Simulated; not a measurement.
Phonons of a relaxed structure of Cu by density-functional perturbation theory (low response-accuracy setting, no LO–TO term) at Γ and zone-boundary points with q components 0 or ½ of the primitive reciprocal vectors. Computed with PBE (plane waves to 420 eV, PAW, scalar-relativistic). Γ-centred k-mesh 26×26×26, Fermi–Dirac smearing 0.05 eV. The values are rounded to 5 cm⁻¹; in metals and narrow-gap cells they move by 10 % and more with mesh and smearing.

```
CELL_PARAMETERS angstrom
     -1.28335     1.28335     1.81441
      1.28335    -1.28335     1.81441
      1.28335     1.28335    -1.81441
ATOMIC_POSITIONS crystal
  Cu 0.00000 0.00000 0.00000
```

Space group Fm-3m (No. 225), fcc (Cu type).

| q | wavenumbers (cm⁻¹; i marks imaginary) |
|---|---|
| Γ | 0 (×3) |
| (½, 0, 0) | 115 (×2), 245 |
| (½, ½, 0) | 170 (×2), 240 |
| (½, ½, ½) | 170 (×2), 240 |

No instability shows at these points (nothing beyond 15i cm⁻¹, the threshold used here). Other wavevectors were not sampled, so this does not prove stability.

No spin polarisation in the result.
